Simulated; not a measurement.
Relaxed-ion elastic tensor of LaAlO$_{3}$ (cubic perovskite, Pm-3m) in GPa (Voigt order), PBEsol in a plane-wave PAW code; density 6.62 g/cm³, 10.73 Å³ per atom.

```
360  131  131  0.0  0.0  0.0
131  360  131  0.0  0.0  0.0
131  131  360  0.0  0.0  0.0
0.0  0.0  0.0  159  0.0  0.0
0.0  0.0  0.0  0.0  159  0.0
0.0  0.0  0.0  0.0  0.0  159
```

Problem. Is the crystal mechanically stable?

Solution. Yes: the smallest eigenvalue of C is 159 GPa.

Problem. Work out the Voigt, Reuss and Hill averages.

Solution. K_V = 208, K_R = 208, K_H = 208; G_V = 141, G_R = 138, G_H = 140 GPa.

Problem. Give Young's modulus, Poisson's ratio, Pugh's ratio and the universal anisotropy index.

Solution. E = 9KG/(3K + G) = 342 GPa; ν = 0.23; K/G = 1.49 (brittle by the Pugh limit of 1.75); A_U = 5G_V/G_R + K_V/K_R − 6 = 0.13.

Problem. Estimate the sound speeds and the Debye temperature.

Solution. v_l = √((K + 4G/3)/ρ) = 7710 m/s, v_t = √(G/ρ) = 4590 m/s, mean 5080 m/s; Θ = (h/k)(3n/4πV)^(1/3) v_m = 686 K.

Problem. Give the Zener ratio and Young's modulus along [100], [110] and [111].

Solution. A = 2C44/(C11 − C12) = 1.39; 1/E = S11 − 2(S11 − S12 − S44/2)Γ with Γ = 0, 1/4, 1/3 gives 290, 353, 381 GPa.

Problem. Solve the Christoffel equation for the three sound speeds along [100], [110], [111].

Solution. Eigenvalues of C_ijkl n_j n_l equal ρv². In km/s, slowest first: [100] 4.91, 4.91, 7.38; [110] 4.16, 4.91, 7.82; [111] 4.42, 4.42, 7.97.

This is a known high-temperature phase of the composition, computed here at zero pressure and temperature. The cell was relaxed with PBEsol under the symmetry of its start. At this level the phase is dynamically unstable (imaginary phonons). Scalar-relativistic: spin–orbit coupling is off unless named, which matters more the heavier the elements.

Potentials: the earlier of the program's two PAW sets. The files were generated under PBE; for other functionals the program regenerates the frozen cores, and for LDA and PBEsol the local potential too.
